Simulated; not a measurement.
Input:

Input:
```yaml
crystal:
  lattice:
    - [3.0707285624, 0.0, 0.0]
    - [-1.5353642812, 2.6593289432, 0.0]
    - [0.0, 0.0, 12.3359515659]
  atoms:
    - { symbol: Si, position: [0.6666666667, 0.3333333333, 0.25] }
    - { symbol: Si, position: [0.3333333333, 0.6666666667, 0.75] }
    - { symbol: Mo, position: [0.6666666667, 0.3333333333, 0.9068943958] }
    - { symbol: Mo, position: [0.3333333333, 0.6666666667, 0.0931056042] }
    - { symbol: Mo, position: [0.3333333333, 0.6666666667, 0.4068943958] }
    - { symbol: Mo, position: [0.6666666667, 0.3333333333, 0.5931056042] }
    - { symbol: C, position: [0.0, 0.0, 0.0] }
    - { symbol: C, position: [0.0, 0.0, 0.5] }
kpoints:
  mp_grid: { grid: [11, 11, 3] }
  band_path:
    path:
      - [[0.0, 0.0, 0.0], [0.5, 0.0, 0.0], [0.3333333333, 0.3333333333, 0.0], [0.0, 0.0, 0.0], [0.0, 0.0, 0.5], [0.5, 0.0, 0.5], [0.3333333333, 0.3333333333, 0.5], [0.0, 0.0, 0.5]]  # Γ-M-K-Γ-A-L-H-A
      - [[0.5, 0.0, 0.5], [0.5, 0.0, 0.0]]  # L-M
      - [[0.3333333333, 0.3333333333, 0.5], [0.3333333333, 0.3333333333, 0.0]]  # H-K
    npoints: 8
basis: { xc_grid: 2 }
hamiltonian:
  xc: pbesol
  pseudopotentials: { paw: { folder: ./paw }, kind: paw_fr }
magnetization: { noncollinear: true, spin_orbit: true }
scf:
  n_extra_bands: 16
  convergence: { dr2_threshold: 0.0000000001 }
  occupations: { method: gaussian, width: 0.05 }
output: { eigenvalues: true }
```

Output (shortened):

```
Pseudopotential: Si, paw, valence charge 4
Pseudopotential: Mo, paw, valence charge 14
Pseudopotential: C, paw, valence charge 4
Functional definition: PBEsol
non-collinear run that drives no moment, with spin-orbit …
Crystal: 8 atoms, lattice volume = 100.736 Å³
Basis set: ecut = 420 eV, 1973 PW (Γ), exchange–correlation on 48×48×180 points (8 copies of the dense FFT grid, shifted against one another)
Bands: 88, of which v1, the nominal top of the filled ones, is band 72 counted from 1 (71 counted from 0)
Symmetry: 24 space group operations + 24 with time reversal
k-points: 32 of 363
Projection manifold: j_resolved (fully-relativistic pseudo-atomic orbitals)
SCF iter   1: F=—  HF=-21340.160854 eV  |F-HF|=—  |Δ(HF+E_count)|=         —  Δρ=1.43e-1  dr2=3.20e1  dr2_m=0.00e0 (ungated)  ethr=3.10e-3  |M|=0.00e0 ∫|m|=0.00e0 μB  |m|>n=0.0e0 m-floor=0.0e0 τ_xc=0.0e0  β_m=0.30  ⟨swp⟩=6.2  Hψ=6863  notcnv=0  defer=2
preconditioner: auto → Kerker (q_TF=auto, 2.580 Å⁻¹)
spin=Noncollinear: Kerker preconditioning applied to the charge; magnetization (m_x, m_y, m_z) channels mix plain (no charge-response kernel on spin).
SCF iter   2: F=—  HF=-21334.617481 eV  |F-HF|=—  |Δ(HF+E_count)|=    5.54e0  Δρ=7.66e-2  dr2=8.89e0  dr2_m=0.00e0 (ungated)  ethr=3.10e-3  |M|=0.00e0 ∫|m|=0.00e0 μB  |m|>n=0.0e0 m-floor=0.0e0 τ_xc=0.0e0  β_m=0.46  ⟨swp⟩=3.5  Hψ=2808  notcnv=0  defer=270
SCF iter   3: F=—  HF=-21332.579659 eV  |F-HF|=—  |Δ(HF+E_count)|=    2.04e0  Δρ=1.96e-2  dr2=2.20e-1  dr2_m=0.00e0 (ungated)  ethr=3.10e-3  |M|=0.00e0 ∫|m|=0.00e0 μB  |m|>n=0.0e0 m-floor=0.0e0 τ_xc=0.0e0  β_m=0.72  ⟨swp⟩=3.8  Hψ=3087  notcnv=0  defer=272
SCF iter   4: F=—  HF=-21332.567850 eV  |F-HF|=—  |Δ(HF+E_count)|=   1.18e-2  Δρ=4.76e-3  dr2=1.95e-2  dr2_m=0.00e0 (ungated)  ethr=3.05e-4  |M|=0.00e0 ∫|m|=0.00e0 μB  |m|>n=0.0e0 m-floor=0.0e0 τ_xc=0.0e0  β_m=0.73  ⟨swp⟩=2.5  Hψ=2356  notcnv=0  defer=270
SCF iter   5: F=—  HF=-21332.562635 eV  |F-HF|=—  |Δ(HF+E_count)|=   5.22e-3  Δρ=1.07e-3  dr2=1.07e-3  dr2_m=0.00e0 (ungated)  ethr=2.70e-5  |M|=0.00e0 ∫|m|=0.00e0 μB  |m|>n=0.0e0 m-floor=0.0e0 τ_xc=0.0e0  β_m=0.86  ⟨swp⟩=2.0  Hψ=1778  notcnv=0  defer=270
SCF iter   6: F=—  HF=-21332.562330 eV  |F-HF|=—  |Δ(HF+E_count)|=   3.04e-4  Δρ=1.16e-4  dr2=1.53e-5  dr2_m=0.00e0 (ungated)  ethr=1.48e-6  |M|=0.00e0 ∫|m|=0.00e0 μB  |m|>n=0.0e0 m-floor=0.0e0 τ_xc=0.0e0  β_m=0.93  ⟨swp⟩=2.3  Hψ=2064  notcnv=0  defer=270
SCF iter   7: F=—  HF=-21332.562333 eV  |F-HF|=—  |Δ(HF+E_count)|=   2.97e-6  Δρ=4.62e-5  dr2=2.96e-6  dr2_m=0.00e0 (ungated)  ethr=2.13e-8  |M|=0.00e0 ∫|m|=0.00e0 μB  |m|>n=0.0e0 m-floor=0.0e0 τ_xc=0.0e0  β_m=0.97  ⟨swp⟩=2.0  Hψ=1917  notcnv=0  defer=270
SCF iter   8: F=—  HF=-21332.562399 eV  |F-HF|=—  |Δ(HF+E_count)|=   6.56e-5  Δρ=7.53e-6  dr2=6.38e-8  dr2_m=0.00e0 (ungated)  ethr=4.11e-9  |M|=0.00e0 ∫|m|=0.00e0 μB  |m|>n=0.0e0 m-floor=0.0e0 τ_xc=0.0e0  β_m=0.98  ⟨swp⟩=2.0  Hψ=1941  notcnv=0  defer=270
SCF iter  10: F=-21332.562399 eV  HF=-21332.562399 eV  |F-HF|=8.37e-11  |Δ(HF+E_count)|=  3.13e-10  Δρ=2.08e-7  dr2=9.91e-11  dr2_m=0.00e0 (ungated)  ethr=1.00e-12  |M|=0.00e0 ∫|m|=0.00e0 μB  |m|>n=0.0e0 m-floor=0.0e0 τ_xc=0.0e0  ⟨swp⟩=10.8  Hψ=5230  notcnv=0
SCF 1 converged in 10 iterations: F = -21332.562399 eV  dr2 = 9.91e-11
NSCF: frozen V_eff on 75 k-points
SCF converged after 10 iterations
Magnetization: |M| = 0.0000 μB,  M = (+0.0000, +0.0000, +0.0000) μB
Absolute magnetization: 0.0000 μB (∫|m|)
  site 0: m = (+0.0000, +0.0000, +0.0000) μB, |m| = 0.0000 μB  (R = 1.08 Å)
  site 1: m = (+0.0000, +0.0000, +0.0000) μB, |m| = 0.0000 μB  (R = 1.08 Å)
  site 2: m = (+0.0000, +0.0000, +0.0000) μB, |m| = 0.0000 μB  (R = 0.87 Å)
  site 3: m = (+0.0000, +0.0000, +0.0000) μB, |m| = 0.0000 μB  (R = 0.87 Å)
  site 4: m = (+0.0000, +0.0000, +0.0000) μB, |m| = 0.0000 μB  (R = 0.87 Å)
  site 5: m = (+0.0000, +0.0000, +0.0000) μB, |m| = 0.0000 μB  (R = 0.87 Å)
  site 6: m = (+0.0000, +0.0000, +0.0000) μB, |m| = 0.0000 μB  (R = 0.87 Å)
  site 7: m = (+0.0000, +0.0000, +0.0000) μB, |m| = 0.0000 μB  (R = 0.87 Å)
Free energy (F): -21332.562399 eV
Harris-Foulkes:  -21332.562399 eV  (|F-HF|=8.37e-11)
Internal energy: -21332.555898 eV  (E = F + TS)
E sigma→0 (E₀):  -21332.559149 eV
Entropy (-TS):   -0.006500 eV (-0.813 meV/atom)
Fermi energy:    17.914735 eV
--- Per-component energies (eV) ---
  E_band       = -263.076970
  E_kinetic    = 1953.681966
  E_local      = -4811.265869  (includes V_loc(G=0)·N_el)
  E_nonlocal   = 693.416568
  E_hartree    = 1829.083165
  E_xc         = -911.507596
  E_vxc        = -1095.273870  (∫ρ·V_xc dr)
  E_paw        = -13808.584366  (= ΣΔE_a)
  E_vpaw       = -661.801761  (= ΣTr[D̂ρ^β])
  E_aug_tail   = 0.000298  (compensation charges beyond the density's cutoff)
  E_ewald      = -6278.327038
  E_core_change = 0.946975  (= ΣΔE_core)
  E_smearing   = -0.006500  (= −TS)
  E_closure    =  0.000000  (closes the sum)
  Σ components = -21332.562399   (vs F -21332.562399, Δ=0.00e0)
  [band-id]    e_kinetic+e_local+e_nonlocal+2·e_hartree+e_vxc+e_vpaw+e_augmentation_tail = -263.076340   (vs E_band -263.076970, Δ=6.30e-4)
--- Band table (eV; the first three rows and the last of 32) ---
  k-point 0: bands = ["-43.5307", "-43.5307", "-43.5299", "-43.5299", "-43.4365", "-43.4365", "-43.4357", "-43.4357", "-19.3784", "-19.3784", "-19.3710", "-19.3710", "-19.1324", "-19.1324", "-19.1264", "-19.1264", "-17.0507", "-17.0507", "-17.0376", …
  k-point 1: bands = ["-43.5305", "-43.5305", "-43.5301", "-43.5301", "-43.4363", "-43.4363", "-43.4359", "-43.4359", "-19.3766", "-19.3766", "-19.3729", "-19.3729", "-19.1308", "-19.1308", "-19.1279", "-19.1279", "-17.0475", "-17.0475", "-17.0410", …
  k-point 2: bands = ["-43.5241", "-43.5241", "-43.5234", "-43.5234", "-43.4333", "-43.4333", "-43.4325", "-43.4325", "-19.3844", "-19.3844", "-19.3773", "-19.3773", "-19.1500", "-19.1500", "-19.1443", "-19.1443", "-17.0541", "-17.0541", "-17.0413", …
  k-point 31: bands = ["-43.4196", "-43.4196", "-43.4193", "-43.4193", "-43.4098", "-43.4098", "-43.4095", "-43.4095", "-19.4454", "-19.4454", "-19.4430", "-19.4430", "-19.4226", "-19.4226", "-19.4206", "-19.4206", "-17.1395", "-17.1395", "-17.1356", …
```

Cost: roughly 2.8 core-minutes on shared cores.

Space group P6_3/mmc. The start of the workflow was typed in or built on a structure type; neither database checked (COD, Materials Project) lists it. Whether it is the stable phase at ambient conditions was not checked. The PBEsol relaxation kept the symmetry of its start; whether a distortion lowers the energy is not shown. No spin polarisation was allowed.

Potentials: the earlier of the program's two PAW sets. The files were generated under PBE; for other functionals the program regenerates the frozen cores, and for LDA and PBEsol the local potential too.

The program is a plane-wave DFT code.
